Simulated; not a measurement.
Formation energies at 0 K from LDA (plane waves, PAW), against the elements in the same set-up, with no fitted corrections:

| phase | ΔH_f (eV/atom) |
|---|---|
| ZrCu, P2_1/m (Zr on 2e, Cu on 2e) | -0.142 |
| ZrCu5, F-43m (Zr on 4a, Cu on 4d, Cu on 16e) | -0.140 |
| Zr2Cu, MoSi2 or CaC2 type | -0.126 |

Problem. Is Zr2Cu, MoSi2 or CaC2 type stable against these phases and the elements?

Solution. The lowest competing mixture is 0.67 ZrCu + 0.33 Zr (fractions of atoms) at -0.095 eV/atom, so it lies 31 meV/atom below it and is stable within this set. The full set behind this holds at least three quarters of the ordered compounds of these elements in the selection from the Crystallography Open Database that was checked; others could change the result.

Standing as an ambient phase not checked: Zr2Cu, MoSi2 or CaC2 type; ZrCu, P2_1/m (Zr on 2e, Cu on 2e); ZrCu5, F-43m (Zr on 4a, Cu on 4d, Cu on 16e). All cells were relaxed under the symmetry of their starts (and spin orders); stability against distortions was not tested throughout. Rows with no word on spin ran without spin polarisation. Scalar-relativistic: spin–orbit coupling is off unless named, which matters more the heavier the elements.

Potentials: the later of the program's two PAW sets.

Formation energies count from the lowest solids of the elements computed at the same level: fcc Cu and the ω phase of Zr (P6/mmm), not the hcp phase that Zr takes at ambient conditions.
